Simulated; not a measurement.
With DFT-PBE with PAW potentials, YAl2Si2 in the trigonal phase (P-3m1; Y on 1a, Al on 2d, Si on 2d) relaxes to a = 4.210 Å, c = 6.562 Å. Its formation energy from the elements is -37 kJ/mol of atoms, with no fitted shifts.

Electronic character: metallic (no gap).

The workflow started from a Materials Project entry (that database holds measured and hypothetical structures alike); the Crystallography Open Database files this formula in space group No. 164, but the cells were not matched. Whether it is the stable phase at ambient conditions was not checked. Symmetry was held in the PBE relaxation; whether a distortion lowers the energy is not shown. No spin polarisation was allowed. The references are the lowest solids computed at this level, not always the standard phases. Spin–orbit coupling is left out wherever it is not named.

Potentials: the earlier of the program's two PAW sets.
